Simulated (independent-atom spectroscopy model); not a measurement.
## Electron backscattering and penetration of V₄NiS₈

Material: V₄NiS₈, density 3.923 g/cm³ (from a DFT-relaxed cell). Monte Carlo simulation with 6000 electron tracks, free-atom Dirac elastic cross sections and the Joy-Luo stopping power; no straggling, secondaries or channelling.

Beam tilt 0° from the normal.

```
beam (keV)  backscatter coefficient  mean exit energy / beam energy  depth holding 99 % of tracks (nm)  median deposition depth (nm)  radius holding 90 % of exits (nm)
         2                     0.24                            0.65                                 56                            18                                 29
         5                     0.24                            0.65                                230                            76                                130
         7                     0.23                            0.66                                380                           130                                220
```

Run: 0.54 s of CPU time on 1 thread of Intel(R) Xeon(R) Processor @ 2.60GHz (shared host), peak memory 0.87 GiB.
